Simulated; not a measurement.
Q: CsCaF$_{3}$ (cubic perovskite, Pm-3m) is relaxed with the unnamed program at the r²SCAN level (PAW). What lattice parameters of the conventional cell result?

A: a = 4.517 Å.

Q: Is it a metal or does it have a gap at this level?

A: A gap of 8.05 eV.

The workflow started from a Materials Project entry (that database holds measured and hypothetical structures alike); the Crystallography Open Database copy checked does not list it. Whether it is the stable phase at ambient conditions was not checked. Symmetry was held in the r²SCAN relaxation; its stability against distortions is not shown here. Spin–orbit coupling is left out wherever it is not named.

Potentials: the later of the program's two PAW sets.
